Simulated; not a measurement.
One crystal and one scan (energy against volume) at two levels, r2SCAN+rVV10 (plane waves to 500 eV, PAW, scalar-relativistic) and PBE-D3(BJ) (plane waves to 420 eV, PAW, scalar-relativistic), each from its own relaxed cell and on its own mesh. The cell shown is that of r2SCAN+rVV10.

GaSe (beta-GaS type, space group P6_3/mmc)

```yaml
crystal:
  lattice:
    - [3.75297, 0.00000, 0.00000]
    - [-1.87649, 3.25017, 0.00000]
    - [0.00000, 0.00000, 16.11763]
  atoms:
    - { symbol: Ga, position: [0.33333, 0.66667, 0.17456] }
    - { symbol: Ga, position: [0.66667, 0.33333, 0.67456] }
    - { symbol: Ga, position: [0.66667, 0.33333, 0.82544] }
    - { symbol: Ga, position: [0.33333, 0.66667, 0.32544] }
    - { symbol: Se, position: [0.33333, 0.66667, 0.60266] }
    - { symbol: Se, position: [0.66667, 0.33333, 0.10266] }
    - { symbol: Se, position: [0.66667, 0.33333, 0.39734] }
    - { symbol: Se, position: [0.33333, 0.66667, 0.89734] }
```

This relaxed cell (volume V₀) is scaled evenly in all directions, its shape held. The atoms relax within the cell's symmetry.

E stands for the smeared free energy. GaSe was relaxed with its symmetry unable to fall. The PAW data are the program's earlier set. With the shape held, the modulus is that of even scaling; a crystal free to change shape is softer. Percentages come from the unrounded values. Both scans cover V/V₀ from 0.900 to 1.100.

Results of r2SCAN+rVV10:

* **Lattice constant a (Å)**: 3.753
* **Lattice constant c (Å)**: 16.12
* **Relaxed volume (Å³/atom)**: 24.57
* **Band gap of the relaxed cell, no spin-orbit coupling (eV)**: 1.47
* **Pressure at the smallest volume (GPa)**: 5.20
* **Energy cost of the largest compression (meV/atom)**: 35.6
* **Energy cost of the largest expansion (meV/atom)**: 23.3
* **Bulk modulus at fixed cell shape B₀ (third-order Birch-Murnaghan fit) (GPa)**: 37.2
* **Pressure derivative B₀′ (fit)**: 5.1
* **Pressure for 5 % compression (fit) (GPa)**: 2.2

Task: What does PBE-D3(BJ) give for the same quantities?

Result: 
```tsv
quantity	PBE-D3(BJ)	r2SCAN+rVV10 − PBE-D3(BJ)
Lattice constant a (Å)	3.769	-0.016 (-0.4 %)
Lattice constant c (Å)	15.96	+0.16 (+1.0 %)
Relaxed volume (Å³/atom)	24.55	+0.02
Band gap of the relaxed cell, no spin-orbit coupling (eV)	0.87	+0.60 (+70 %)
Pressure at the smallest volume (GPa)	4.76	+0.44 (+9.1 %)
Energy cost of the largest compression (meV/atom)	32.7	+2.9 (+9.0 %)
Energy cost of the largest expansion (meV/atom)	21.5	+1.8 (+8 %)
Bulk modulus at fixed cell shape B₀ (third-order Birch-Murnaghan fit) (GPa)	34.3	+2.9 (+8.5 %)
Pressure derivative B₀′ (fit)	5.3	-0.2 (-3 %)
Pressure for 5 % compression (fit) (GPa)	2.0	+0.2
```

r2SCAN+rVV10 gives the higher value for: lattice constant c; band gap of the relaxed cell, no spin-orbit coupling; pressure at the smallest volume; energy cost of the largest compression; energy cost of the largest expansion; bulk modulus at fixed cell shape B₀. r2SCAN+rVV10 gives the lower value for: lattice constant a. They agree on: relaxed volume (within 0.6 %). Neither level is exact: the differences show how much the result hangs on the functional.

(A scan under strain: stresses follow from slopes of the energy per volume, elastic moduli from its curvatures.)
